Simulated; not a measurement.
BiTe and its competing phases

All numbers below come from DFT PBE, scalar-relativistic, plane waves, PAW. Settings: cutoff 420 eV, Γ-centred meshes spaced at most about 0.3 Å⁻¹, and about 0.25 Å⁻¹ or finer for metals (2π included), Gaussian smearing. No spin polarisation.

The zero of energy is the elements' standard structures at the same level; no fitted shifts are applied.

All energies are static (0 K, no zero-point motion). Weakly bound directions are ill-defined at this level, which has no dispersion term (Bi2Te3 R-3m). Spin–orbit coupling, which can matter for Bi and Te, is left out. In BiTe P-6m2 an odd number of electrons in the primitive cell allows no gap without spin; a larger cell or a magnetic state could open one. The reference form of Te is held partly by dispersion forces, which this level lacks.

The competitors are the elements and 6 reference phases of this chemical system (from databases or known types: Bi2Te, Bi2Te3, Bi4Te3, Bi8Te9, BiTe, BiTe3), relaxed at the same level; other known phases may be missing.

The candidate was reached from: random cell.

```xyz
2
Lattice="4.1413 0.0000 0.0000 -2.0706 3.5864 0.0000 0.0000 0.0000 4.4534" Properties=species:S:1:pos:R:3 pbc="T T T"
Bi    0.0000    0.0000    2.2267
Te    2.0706    1.1955    0.0000
```

The lowest competing mixture at this composition:

```json
{"phase": "Bi4Te3", "space group": "R-3m (No. 166)", "source": "COD", "share of atoms": "0.5833", "ΔE_f (eV/atom)": "-0.174"}
{"phase": "Bi2Te3", "space group": "R-3m (No. 166)", "source": "COD", "share of atoms": "0.4167", "ΔE_f (eV/atom)": "-0.241"}
```

Question: What are the hull's energy here, the candidate's formation energy and its margin?

Answer: The hull lies at -0.202 eV/atom, the weighted sum of the last column. The candidate has 0.002 eV/atom, which is 0.20 eV/atom above it. The candidate matches no cell in the subsets of the Crystallography Open Database and the Materials Project at hand. A phase this far over the hull is unlikely to be made. The Crystallography Open Database lists this formula in another space group (No. 164, 225). It has the tungsten carbide type.
